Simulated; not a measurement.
# PN and its competing phases

Method: DFT PBE, scalar-relativistic, plane waves, PAW. All cells share a 420 eV cutoff and Γ-centred k meshes spaced at most about 0.3 Å⁻¹ (2π included). No spin polarisation.

Energies over the elements count from the elements' standard structures at the same level (N₂ as a molecule), with no fitted energy shifts. The references include black phosphorus.

Temperature and zero-point effects are left out. No dispersion correction is applied, so the spacing and binding between layers, chains or molecules are poorly described (PN Imm2). The reference form of P is held partly by dispersion forces, which this level lacks.

The competitors are the elements and 1 reference phase of this chemical system (from databases or known types: P3N5), relaxed at the same level; other known phases may be missing.

The candidate was reached from: 3-, 4-connected net, elements by coordination.

```yaml
crystal:
  lattice:
    - [-1.35207, 6.63622, 2.08354]
    - [1.35207, -6.63622, 2.08354]
    - [1.35207, 6.63622, -2.08354]
  atoms:
    - { symbol: P, position: [0.24590, 0.56762, 0.67828] }
    - { symbol: P, position: [0.88934, 0.56762, 0.32172] }
    - { symbol: N, position: [0.08835, 0.30110, 0.78725] }
    - { symbol: N, position: [0.51385, 0.30110, 0.21275] }
```

Task: Is it stable, and against what?

Result: Not stable. Its formation energy is -0.009 eV/atom. The lowest competing mixture at this composition is this:

| phase | space group | source | share of atoms | ΔE_f (eV/atom) |
| --- | --- | --- | --- | --- |
| P | - | element | 0.2000 | -0.0005 |
| P3N5 | C2/c (No. 15) | Materials Project | 0.8000 | -0.258 |

The lowest database cell of P (-0.0005) lies slightly below the reference, hence the non-zero entry.

The mixture lies at -0.207 eV/atom, and the candidate lies 198 meV/atom above it (197 meV/atom from unrounded values). The candidate matches no cell in the subsets of the Crystallography Open Database and the Materials Project at hand. It is metastable at best. Whether it is a true minimum wasn't tested by phonons.
